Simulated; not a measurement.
## A decomposition energy, worked out: YBe

Level of theory: DFT PBE, scalar-relativistic, plane waves, PAW. All cells share a 420 eV cutoff and Γ-centred k meshes spaced at most about 0.3 Å⁻¹ (about 0.25 or finer for metals, 2π included). No spin polarisation.

The zero of energy is the elements' standard structures at the same level; no fitted shifts are applied.

All energies are static (0 K, no zero-point motion).

A trial structure of YBe (reached from: ordered superstructure of bcc, changed on relaxing; relaxed: space group P4/nmm (No. 129), a = 3.135 Å, c = 8.001 Å) has a formation energy of 0.297 eV/atom. At its composition the lowest mixture among the elements and 1 reference phase computed alike (others may be missing) consists of these:

| phase | source | ΔE_f (eV/atom) |
| --- | --- | --- |
| Y (solid) | element | 0.000 |
| YBe13 (Fm-3c) | Materials Project | -0.186 |

Problem. Write the balanced decomposition and find its energy per atom, per formula unit and per mole of formula units.

Solution. Balancing Y and Be gives 13 YBe → 12 Y + YBe13. The left side holds 26 atoms, and the products take 12/26 (Y) and 14/26 (YBe13) of them. The mixture therefore lies at 12/26 × (0.000) + 14/26 × (-0.186) = -0.100 eV/atom. The reaction energy is -0.100 − (0.297) = -0.397 eV/atom. Times 2 atoms that is -0.794 eV per YBe, and times 96.485 it is -77 kJ per mole of YBe. Decomposition is downhill, so the trial structure is unstable against this mixture.
